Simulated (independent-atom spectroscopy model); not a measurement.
Simulated survey. Each area is atoms × Dirac-Hartree-Slater cross section × dipole angular factor (unpolarised light) × TPP-2M mean free path, with flat transmission and tabulated elemental binding energies, so there are no chemical shifts. The TPP-2M gap parameter is set to 0, which shortens the paths if the solid is an insulator. Listed are full shells bound by more than 14 eV, with kinetic energy above 150 eV and area above 1 % of the strongest (a doublet is listed only if both partners pass the cuts on binding and kinetic energy, and then whole if its stronger partner passes 1 %); Auger lines and the 2s levels of N, O and F are left out, and shallow levels are bands in real solids. Conditions: photon energy 1486.7 eV, 90° between source and analyser; density 5.314 g/cm³.

Q: Every element of the compound shows at least one peak. Which elements are present, and in what ratio?

```tsv
binding energy (eV)	relative intensity
49.3	2.4
75.1	20.0
77.3	10.4
88.6	5.1
99.2	2.0
99.8	1.0
122.5	12.4
149.7	4.1
932.7	100.0
952.3	50.2
1096.7	29.3
1303.0	25.9
```

In this model the signal per atom, relative to the largest, is 0.388 for the peak at 1303.0, 1.00 for the peak at 932.7, 0.122 for the peak at 149.7.

A: Mg₂SiCu₃. Assignments: 49.3 Mg 2p, 75.1 Cu 3p3/2, 77.3 Cu 3p1/2, 88.6 Mg 2s, 99.2 Si 2p3/2, 99.8 Si 2p1/2, 122.5 Cu 3s, 149.7 Si 2s, 932.7 Cu 2p3/2, 952.3 Cu 2p1/2, 1096.7 Cu 2s, 1303.0 Mg 1s. Intensity over signal per atom gives Mg 25.9/0.388 ≈ 67, Cu 100.0/1.00 ≈ 100, Si 4.1/0.122 ≈ 33, in the ratio 2 : 3 : 1.
